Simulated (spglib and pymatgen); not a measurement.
# CsHgCl$_{3}$: a form to analyse

Space group Pm-3m (No. 221); a = 5.4028 Å, b = 5.4028 Å, c = 5.4028 Å, α = 90.00°, β = 90.00°, γ = 90.00°

```csv
atom,site,symmetry,x,y,z
Cs,1a,m-3m,0.0000,0.0000,0.0000
Hg,1b,m-3m,0.5000,0.5000,0.5000
Cl,3c,4/mm.m,0.0000,0.5000,0.5000
```

### Question
Compute the powder pattern for neutron radiation (λ = 1.5401 Å).

### Answer
Simulated powder pattern, neutron, λ = 1.5401 Å (kinematic, ideal powder, no thermal factors, coherent scattering alone; the 30 strongest lines at most, above 1 %, up to 2θ = 90°):

```
2θ (°)  d (Å)  I/Imax (%)          hkl
------  -----  ----------  -----------
16.39   5.403          48        (100)
23.26   3.820          12        (110)
28.58   3.119          35        (111)
33.12   2.701          95        (200)
37.17   2.416          40        (210)
40.87   2.206         8.6        (211)
47.55   1.910         100        (220)
50.63   1.801          29  (221)+(300)
53.58   1.709         5.4        (310)
56.42   1.629          32        (311)
59.17   1.560          47        (222)
61.85   1.498          17        (320)
64.46   1.444         8.2        (321)
69.52   1.351          28        (400)
71.98   1.310          28  (410)+(322)
74.41   1.273         5.1  (411)+(330)
76.82   1.239          21        (331)
79.20   1.208          95        (420)
81.56   1.179          24        (421)
83.91   1.152         3.0        (332)
88.57   1.103          85        (422)
```

Coordinates from mp-570591 of the Materials Project (computed, not measured). Worked out with spglib and pymatgen to 0.01 Å.
